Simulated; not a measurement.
CsCaH3 (cubic perovskite, Pm-3m) at seven volumes, DFT-LDA with PAW potentials, scaled uniformly. One row is withheld.

```tsv
V (Å³/atom)	P (GPa)	gap on the k-mesh (eV)
16.234	3.19	2.49
16.770	1.97	2.55
17.305	?	?
17.840	0.01	2.67
18.375	-0.78	2.71
18.910	-1.47	2.76
19.446	-2.07	2.79
```

Question: Fit the shown pressures and predict the withheld one.

Answer: P = (3/2)B₀(x^(7/2) − x^(5/2))[1 + (3/4)(B′ − 4)(x − 1)] with x = (V₀/V)^(2/3). Least squares on the six rows gives V₀ = 17.846 Å³/atom, B₀ = 28.3 GPa, B′ = 3.71. At V = 17.305, x = 1.0207 and P = 0.92 GPa. The run itself gave 0.92 GPa.

Question: Do the same for the gap.

Answer: A parabola in y = ln(V/V₀) gives E_g = 2.67 + (1.7)y + (-2)y² eV; at y = -0.0308 that is 2.61 eV. The run gave 2.61 eV.

The first step of the workflow began from a Materials Project structure, measured or hypothetical; the Crystallography Open Database copy checked does not list it. Its standing as an ambient phase is unchecked. Symmetry was held in the LDA relaxation; phonons on a q-mesh show no instability. Scalar-relativistic: spin–orbit coupling is off unless named, which matters more the heavier the elements.

Potentials: the later of the program's two PAW sets.
